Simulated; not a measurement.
Pa3Ga (antiAuCu3 structure): a workflow

Computed with an electronic-structure code (plane waves, PAW, 420 eV cutoff): PBEsol, scalar-relativistic, collinear spin, 8×8×8 k-mesh, Gaussian smearing of 0.05 eV. The datasets are the program's generated set soft_2.

The start was a prototype's sites filled with these elements, not a measured cell.

The start:

```xyz
4
Lattice="4.6979 0.0000 0.0000 0.0000 4.6979 0.0000 0.0000 0.0000 4.6979" Properties=species:S:1:pos:R:3 pbc="T T T"
Pa    0.0000    2.3490    2.3490
Pa    2.3490    2.3490    0.0000
Pa    2.3490    0.0000    2.3490
Ga    0.0000    0.0000    0.0000
```

Starting moments (μB, in the order of the atoms): 2.0, 2.0, 2.0, 0.0.

The first steps of the search for zero pressure:

```tsv
run	level	k-mesh	kind	V (Å³/atom)	P (GPa)	gap on the mesh (eV)
1	PBEsol	8×8×8	fixed cell	25.92	-13.3	metal
```

(1) At which volume does PBEsol reach zero pressure?

Answer:

(1) 21.88 Å³/atom, about 15.6 % under the start.

The steps that followed:

```tsv
run	level	k-mesh	kind	V (Å³/atom)	P (GPa)	E − E(final) (meV/atom)	gap on the mesh (eV)
2	PBEsol	8×8×8	fixed cell	24.62	-10.3	97.8	metal
3	PBEsol	8×8×8	fixed cell	23.39	-6.5	32.5	metal
4	PBEsol	8×8×8	fixed cell	22.22	-1.7	1.9	metal
5	PBEsol	8×8×8	fixed cell	21.88	0.0	0.0	metal
```

Cell and atoms are those of this level's equilibrium.

The final structure (symmetry read at 0.01 Å). It takes space group Pm-3m (No. 221, cubic). Conventional cell: a = 4.440 Å, b = 4.440 Å, c = 4.440 Å, α = 90.00°, β = 90.00°, γ = 90.00°. Around Pa (site symmetry 4/mmm) lie 8 Pa at 3.14 Å and 4 Ga at 3.14 Å. Ga (site symmetry m-3m) has 12 Pa at 3.14 Å as nearest neighbours. (Shells end 15 % past the nearest neighbour.)

At the final geometry the gap, band path included, is zero (metallic) and no site carries a moment. The equation of state gives B0 = 111 GPa and B0′ = 4.0. Against the elements' standard states, run alike and uncorrected, the formation energy is -0.17 eV/atom. The runs in the table took roughly 4 core-minutes.

Scalar-relativistic only: spin–orbit splittings of the heavy atoms' levels are missing. The starting moments died out; a magnetic state reached from other starts isn't excluded.
